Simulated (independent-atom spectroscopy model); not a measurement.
# X-ray reflectivity of SnO₂ / SrTiO₃ / NbN / Ti / InP

Simulated: specular X-ray reflectivity by Parratt recursion with Névot-Croce roughness and Henke factors; no beam divergence or background; θ is the grazing angle of incidence, not 2θ. Photon energy 8047.8 eV; layers from the top.

```
 layer  density (g/cm³)  thickness (nm)  roughness of its top (nm)
  SnO₂              6.1            19.4                       0.42
SrTiO₃             4.38            39.9                       0.29
   NbN             7.74            43.7                       0.82
    Ti             3.92            3.21                       0.35
   InP             4.81       substrate                       0.83
```

(θ (°), log₁₀ R): (0.060, -0.01), (0.070, -0.02), (0.080, -0.02), (0.090, -0.02), (0.100, -0.02), (0.110, -0.03), (0.120, -0.03), (0.130, -0.03), (0.140, -0.03), (0.150, -0.04), (0.160, -0.04), (0.170, -0.04), (0.180, -0.05), (0.190, -0.05), (0.200, -0.05), (0.210, -0.06), (0.220, -0.06), (0.230, -0.07), (0.240, -0.08), (0.250, -0.08), (0.260, -0.09), (0.270, -0.10), (0.280, -0.11), (0.290, -0.13), (0.300, -0.16), (0.310, -0.18), (0.320, -0.23), (0.330, -0.35), (0.340, -0.28), (0.350, -0.37), (0.360, -0.69), (0.370, -0.90), (0.380, -0.58), (0.390, -0.87), (0.400, -1.60), (0.410, -1.53), (0.420, -1.04), (0.430, -1.17), (0.440, -1.25), (0.450, -1.73), (0.460, -1.54), (0.470, -1.14), (0.480, -1.23), (0.490, -1.36), (0.500, -1.42), (0.510, -1.92), (0.520, -2.11), (0.530, -1.56), (0.540, -1.62), (0.550, -2.02), (0.560, -2.09), (0.570, -2.34), (0.580, -3.00), (0.590, -1.92), (0.600, -1.71), (0.610, -1.96), (0.620, -2.42), (0.630, -2.17), (0.640, -2.20), (0.650, -2.40)

The reflectivity stays below one half from 0.35° on. Away from its ends the grid shows 7 minima deeper than 0.02 in log₁₀ R, and log₁₀ R is -2.4 at 0.65°.
